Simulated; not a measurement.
### Question
GaFe3 (Cu3Au type, Pm-3m) is relaxed with PBEsol in a plane-wave PAW code. What lattice parameters of the conventional cell result?

### Answer
a = 3.598 Å.

These are the values of the symmetrised cell.

The workflow started from an entry of the Crystallography Open Database (COD). Its standing as an ambient phase is unchecked. The PBEsol relaxation kept the symmetry of its start; whether a distortion lowers the energy is not shown. Spin order of the final state: ferromagnetic, chosen from 4 collinear starts compared on coarse meshes (ties went to the first, and starts can fall back to one state), not a proven ground state.

Potentials: the later of the program's two PAW sets.
